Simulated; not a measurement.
Consider the following.

ZrSiO4:
```cif
data_O8Si2Zr2
_chemical_formula_sum 'Zr2 Si2 O8'
_space_group_name_H-M_alt 'P 1'
_space_group_IT_number 1
_cell_length_a 5.60032
_cell_length_b 5.60032
_cell_length_c 5.60032
_cell_angle_alpha 106.811
_cell_angle_beta 106.811
_cell_angle_gamma 114.933
loop_
_space_group_symop_operation_xyz
  'x, y, z'
loop_
_atom_site_label
_atom_site_type_symbol
_atom_site_fract_x
_atom_site_fract_y
_atom_site_fract_z
_atom_site_occupancy
Zr1 Zr 0.75000 0.25000 0.50000 1
Zr2 Zr 0.00000 0.00000 0.00000 1
Si1 Si 0.25000 0.75000 0.50000 1
Si2 Si 0.50000 0.50000 0.00000 1
O1 O 0.13590 0.31967 0.81623 1
O2 O 0.06967 0.75344 0.68377 1
O3 O 0.50344 0.31967 0.18377 1
O4 O 0.06967 0.38590 0.31623 1
O5 O 0.61410 0.93033 0.68377 1
O6 O 0.68033 0.86410 0.18377 1
O7 O 0.24656 0.93033 0.31623 1
O8 O 0.68033 0.49656 0.81623 1
```

This is the PBE-relaxed structure.

Task: All from plane-wave PAW PBE, unless another level is named. Predict the electron effective mass with spin–orbit coupling.

Result: 1.6, 4.0, 11 mₑ (principal values).

Task: What about the gap with spin–orbit coupling?

Result: 4.59 eV.

Task: And the formation energy from the elements (no fitted shifts)?

Result: -3.10 eV/atom.

Space group I4_1/amd. The PBE relaxation kept the symmetry of its start. The run is not spin-polarised. The references are the lowest solids computed at this level, not always the standard phases (solids in place of the gases). Scalar-relativistic: spin–orbit coupling is off unless named, which matters more the heavier the elements.

Potentials: the later of the program's two PAW sets.
